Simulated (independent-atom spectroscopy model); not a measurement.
Neutron scattering length density of LuB₂Os₃

Material: LuB₂Os₃, density 16.134 g/cm³ (from a cell in the Crystallography Open Database). Computed from tabulated neutron scattering lengths and cross sections; absorption goes as the wavelength, and magnetic scattering is left out. The compound holds a resonant absorber, so the scattering length and the 1/v rule are uncertain.

Wavelength 4 Å.

| Property | Result |
| --- | --- |
| Scattering length density | 6.32 × 10⁻⁶ Å⁻² |
| Absorption coefficient | 46.7 cm⁻¹ |
| Incoherent coefficient | 0.0633 cm⁻¹ |
| N × coherent cross section (no crystal structure) | 0.719 cm⁻¹ |
| 1/e length, absorption and incoherent | 0.214 mm |
| X-ray scattering length density at Cu Kα (rₑNΣf₁, Henke) | 103 × 10⁻⁶ Å⁻² |
